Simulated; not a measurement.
Sn₂Au:
```
CELL_PARAMETERS angstrom
      0.00000     4.22165     4.22165
      4.22165     0.00000     4.22165
      4.22165     4.22165     0.00000
ATOMIC_POSITIONS crystal
  Sn 0.62500 0.62500 0.62500
  Sn 0.12500 0.62500 0.62500
  Sn 0.62500 0.12500 0.62500
  Sn 0.62500 0.62500 0.12500
  Au 0.25000 0.25000 0.25000
  Au 0.00000 0.00000 0.00000
```

Relaxed with PBEsol. Special points in fractions of this cell's reciprocal vectors: Γ (0.000, 0.000, 0.000); X (0.500, 0.000, 0.500); U (0.625, 0.250, 0.625); K (0.375, 0.375, 0.750); L (0.500, 0.500, 0.500); W (0.500, 0.250, 0.750).

**Question.** List the band energies nearest the Fermi level at these points for PBEsol with spin–orbit coupling (plane waves, PAW).

**Answer.** In eV from the Fermi level; about four levels below and three above (degenerate sets whole), none deeper than 8.9 eV; points with the same levels are listed once.

```json
[
 {"k": "Γ", "below": "-1.73 -1.73 -1.73 -1.73 -1.18 -1.18", "above": "0.29 0.29 0.47 0.47 0.47 0.47"},
 {"k": "X", "below": "-2.29 -2.29 -2.29 -2.29", "above": "0.31 0.31 0.31 0.31"},
 {"k": "U", "below": "-0.54 -0.54 -0.16 -0.16", "above": "0.27 0.27 1.61 1.61"},
 {"k": "L", "below": "-1.05 -1.05 -0.55 -0.55", "above": "0.87 0.87 1.41 1.41"},
 {"k": "W", "below": "-1.84 -1.84 -1.71 -1.71", "above": "0.94 0.94 1.26 1.26"}
]
```

Space group Fd-3m (cubic Laves (MgCu2 type)). The cell is a constructed one: a structure type filled with these elements; neither database checked (COD, Materials Project) lists it. COD files the formula under space group No. 61. Whether it is the stable phase at ambient conditions was not checked. The cell was relaxed with PBEsol under the symmetry of its start. At this level the phase is dynamically unstable (imaginary phonons).

Potentials: the earlier of the program's two PAW sets. The files were generated under PBE; for other functionals the program regenerates the frozen cores, and for LDA and PBEsol the local potential too.
